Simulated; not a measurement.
Starting cell, PbI2 (CdI2 type):

```
CELL_PARAMETERS angstrom
      4.55901     0.00000     0.00000
     -2.27951     3.94822     0.00000
      0.00000     0.00000     6.97266
ATOMIC_POSITIONS crystal
  Pb 0.00000 0.00000 0.00000
  I  0.33333 0.66667 0.27094
  I  0.66667 0.33333 0.72906
```

In this cell atom 1 (Pb, nearest neighbour I at 3.240 Å; its periodic images, 4.6 Å or more away, move with it) is moved by u·(0.707, 0.707, 0.000) + v·(0.000, 0.000, 1.000); the rest is frozen.

The numbers are results of PBE-D3(BJ) (plane waves to 420 eV, PAW, scalar-relativistic), not measurements. k mesh 7×7×4 (Γ-centred), Fermi-Dirac smearing 0.05 eV. Energies are smeared free energies. PbI2 was relaxed with its symmetry unable to fall. Spin-orbit coupling is left out, though I and Pb are heavy.

Changes of ΔE (eV/cell) from the point u = 0.000 Å, v = 0.000 Å when one coordinate moves alone (two changes are said to add if the coupling is within 5 % of the smaller one, nearly so within 20 %):

```json
[
 {"point": "u = 0.000 Å, v = -0.490 Å", "change": "0.6064"},
 {"point": "u = 0.000 Å, v = -0.327 Å", "change": "0.2747"},
 {"point": "u = 0.000 Å, v = -0.163 Å", "change": "0.0694"},
 {"point": "u = -0.490 Å, v = 0.000 Å", "change": "0.2374"},
 {"point": "u = -0.327 Å, v = 0.000 Å", "change": "0.0935"},
 {"point": "u = -0.163 Å, v = 0.000 Å", "change": "0.0214"},
 {"point": "u = 0.163 Å, v = 0.000 Å", "change": "0.0214"},
 {"point": "u = 0.327 Å, v = 0.000 Å", "change": "0.0935"},
 {"point": "u = 0.490 Å, v = 0.000 Å", "change": "0.2374"},
 {"point": "u = 0.000 Å, v = 0.163 Å", "change": "0.0694"},
 {"point": "u = 0.000 Å, v = 0.327 Å", "change": "0.2747"},
 {"point": "u = 0.000 Å, v = 0.490 Å", "change": "0.6064"}
]
```

Q: What is the change at u = 0.163 Å, v = -0.163 Å, where both move, and how far is it from the sum?

A: The sum of the single changes is 0.0214 + (0.0694) = 0.0908; the calculation gives 0.0948, so the coupling contributes 0.0040 (under 20 % of the smaller single change, nearly additive).

Q: What is the change at u = 0.490 Å, v = -0.163 Å, where both move, and how far is it from the sum?

A: The sum of the single changes is 0.2374 + (0.0694) = 0.3068; the calculation gives 0.3657, so the coupling contributes 0.0589 (over 20 % of the smaller single change, not additive).

Q: Do the two effects add at u = -0.327 Å, v = -0.327 Å? Give the computed change.

A: The sum of the single changes is 0.0935 + (0.2747) = 0.3682; the calculation gives 0.3941, so the coupling contributes 0.0259 (over 20 % of the smaller single change, not additive).

(A displaced cell: forces are minus the slopes of the energy, force constants its curvatures, and phonons follow from these.)
